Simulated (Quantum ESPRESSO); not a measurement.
## Calculated data, Si4Ge2BN (made-up cell)

Calculation on a made-up crystal cell, not a measurement: periodic Kohn-Sham density functional theory in plane waves with PseudoDojo standard norm-conserving scalar-relativistic pseudopotentials, each functional with its own files (v0.5 for PBE, v0.4.1 for LDA and PBEsol), no spin polarisation, no spin-orbit coupling, atoms not relaxed, stress positive in tension, energies less a fixed whole-eV offset for each atom's element; levels are Kohn-Sham levels at fractions of this cell's reciprocal vectors, counted from the reference band (half the neutral cell's valence electrons, rounded up) at Gamma; error bars cover cutoff and k-mesh only, not smearing or the files; added strain carries the atoms with the cell, and shear is the tensor component; each bar is the largest change over components, and at least 0.002 eV, 0.002 eV per angstrom or 0.02 GPa; energies are for the whole cell, and the offsets were chosen from early runs and are not element reference energies. Program: Quantum ESPRESSO 7.5.

```cif
# cell vector a (Å): 5.6976 0.0000 0.0000
# cell vector b (Å): 0.0000 5.6976 0.0000
# cell vector c (Å): 0.0000 0.0000 5.6976
data_Si4Ge2BN
_symmetry_space_group_name_H-M 'P 1'
_symmetry_Int_Tables_number 1
_cell_length_a 5.6976
_cell_length_b 5.6976
_cell_length_c 5.6976
_cell_angle_alpha 90.000
_cell_angle_beta 90.000
_cell_angle_gamma 90.000
_cell_volume 184.96
loop_
_atom_site_label
_atom_site_type_symbol
_atom_site_fract_x
_atom_site_fract_y
_atom_site_fract_z
_atom_site_occupancy
B1 B 0.98912 0.99005 0.01855 1
Si1 Si 0.99294 0.49351 0.49937 1
Si2 Si 0.48103 0.98443 0.50323 1
Ge1 Ge 0.49138 0.50470 0.99312 1
N1 N 0.24724 0.23073 0.26274 1
Si3 Si 0.24633 0.78117 0.72343 1
Ge2 Ge 0.73856 0.24398 0.76929 1
Si4 Si 0.77877 0.74238 0.27747 1
_calc_lattice_type 'zincblende/diamond'
_calc_functional 'pbe'
_calc_cutoff 1143  # eV
_calc_fermi_dirac_smearing 0.1  # eV
_calc_scf_tolerance 1e-07  # eV
_calc_electrons_removed 0
_calc_added_strain_kind 'shear xy'
_calc_added_strain -0.0094
_calc_k_mesh '6 x 6 x 6, shifted by half a step'
_calc_structure_shown 'before the added strain of -0.0094'
_calc_free_energy_less_offsets 5.458  # eV
_calc_smearing_term_minus_ts -0.06326  # eV
_calc_scf_iterations 12
_calc_pressure -12.09  # GPa
_calc_stress_xx 11.9  # GPa
_calc_stress_yy 12  # GPa
_calc_stress_zz 12.37  # GPa
_calc_stress_yz 0.3993  # GPa
_calc_stress_xz 0.9667  # GPa
_calc_stress_xy -1.841  # GPa
_calc_error_bar_energy 0.002  # eV
_calc_error_bar_stress 0.02  # GPa
_calc_error_bar_force 0.01001  # eV/angstrom
_calc_error_bars_from 'tighter rerun of this cell'
```

Atoms:
```
atoms element  atom site  atom energy offset (eV)
            B          1                      -79
           Si          2                     -115
           Si          3                     -115
           Ge          4                    -2430
            N          5                     -283
           Si          6                     -115
           Ge          7                    -2430
           Si          8                     -115
```

Forces:
```
site  x (eV/Å)   y (eV/Å)  z (eV/Å)
   1   0.01432    -0.1711   -0.1455
   2     1.639     -1.258    0.4293
   3     1.468      2.485    -2.318
   4   -0.5568     0.3276     1.286
   5   -0.1926  0.0004174    0.0865
   6    -2.713     -1.672     2.814
   7      1.17     -1.353  0.005077
   8   -0.8287      1.641    -2.158
```
